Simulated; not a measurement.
Input:

CdTe:
```cif
data_Cd4Te4
_chemical_formula_sum 'Te4 Cd4'
_space_group_name_H-M_alt 'F-43m'
_space_group_IT_number 216
_space_group_name_Hall 'F -4 2 3'
_cell_length_a 6.61826
_cell_length_b 6.61826
_cell_length_c 6.61826
_cell_angle_alpha 90.000
_cell_angle_beta 90.000
_cell_angle_gamma 90.000
loop_
_atom_site_label
_atom_site_type_symbol
_atom_site_symmetry_multiplicity
_atom_site_Wyckoff_symbol
_atom_site_fract_x
_atom_site_fract_y
_atom_site_fract_z
_atom_site_occupancy
Te1 Te 4 c 0.25000 0.25000 0.25000 1
Cd1 Cd 4 a 0.00000 0.00000 0.00000 1
```
(The calculation used a cell of 2 atoms; values per cell refer to that cell.)

This is the PBE-relaxed structure.

**Question.** All from plane-wave PAW PBE, unless another level is named. Estimate the formation energy from the elements (no fitted shifts).

**Answer.** -0.46 eV/atom.

**Question.** What about the HSE06 gap on the PBE cell?

**Answer.** 1.42 eV.

**Question.** And the hole effective mass, band 2 of 3 at the edge?

**Answer.** 0.57 along [100], 0.57 along [110], 1.2 along [111] (mₑ).

**Question.** Predict the valence-band maximum.

**Answer.** at Γ.

The PBE relaxation kept the symmetry of its start; of distortions, only those at the zone centre were tested. The references are the lowest solids computed at this level, not always the standard phases. Spin–orbit coupling is left out wherever it is not named.

Potentials: the later of the program's two PAW sets.
